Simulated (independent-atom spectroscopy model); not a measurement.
Peak areas are calculated for a homogeneous solid (computed cross sections, dipole angular factors, TPP-2M paths, tabulated binding energies of the elements, no chemical shifts). The TPP-2M gap parameter is set to 0, which shortens the paths if the solid is an insulator. At this photon energy non-dipole terms are ignored and TPP-2M is extrapolated. Listed are full shells bound by more than 14 eV, with kinetic energy above 150 eV and area above 1 % of the strongest (a doublet is listed only if both partners pass the cuts on binding and kinetic energy, and then whole if its stronger partner passes 1 %); Auger lines and the 2s levels of N, O and F are left out, and shallow levels are bands in real solids. Conditions: photon energy 2984.3 eV, 54.7° between source and analyser; density 4.856 g/cm³.

Problem. Every element of the compound shows at least one peak. Which elements are present, and in what ratio?

| binding energy (eV) | relative intensity |
| --- | --- |
| 14.8 | 3.6 |
| 17.0 | 1.9 |
| 30.3 | 2.1 |
| 54.6 | 4.1 |
| 55.5 | 2.8 |
| 89.9 | 18.5 |
| 92.6 | 13.1 |
| 160.7 | 18.9 |
| 166.5 | 10.0 |
| 178.6 | 24.0 |
| 192.0 | 12.6 |
| 229.6 | 13.1 |
| 253.5 | 11.2 |
| 532.0 | 50.1 |
| 780.5 | 94.2 |
| 795.7 | 66.2 |
| 1063.0 | 86.3 |
| 1137.0 | 43.2 |
| 1293.0 | 30.9 |
| 1433.9 | 100.0 |
| 1474.3 | 52.0 |
| 1652.0 | 42.6 |

In this model the signal per atom, relative to the largest, is 0.942 for the peak at 780.5, 1.00 for the peak at 1433.9, 0.125 for the peak at 532.0.

Solution. BaSeO₄. Assignments: 14.8 Ba 5p3/2, 17.0 Ba 5p1/2, 30.3 Ba 5s, 54.6 Se 3d5/2, 55.5 Se 3d3/2, 89.9 Ba 4d5/2, 92.6 Ba 4d3/2, 160.7 Se 3p3/2, 166.5 Se 3p1/2, 178.6 Ba 4p3/2, 192.0 Ba 4p1/2, 229.6 Se 3s, 253.5 Ba 4s, 532.0 O 1s, 780.5 Ba 3d5/2, 795.7 Ba 3d3/2, 1063.0 Ba 3p3/2, 1137.0 Ba 3p1/2, 1293.0 Ba 3s, 1433.9 Se 2p3/2, 1474.3 Se 2p1/2, 1652.0 Se 2s. Intensity over signal per atom gives Ba 94.2/0.942 ≈ 100, Se 100.0/1.00 ≈ 100, O 50.1/0.125 ≈ 400, in the ratio 1 : 1 : 4.
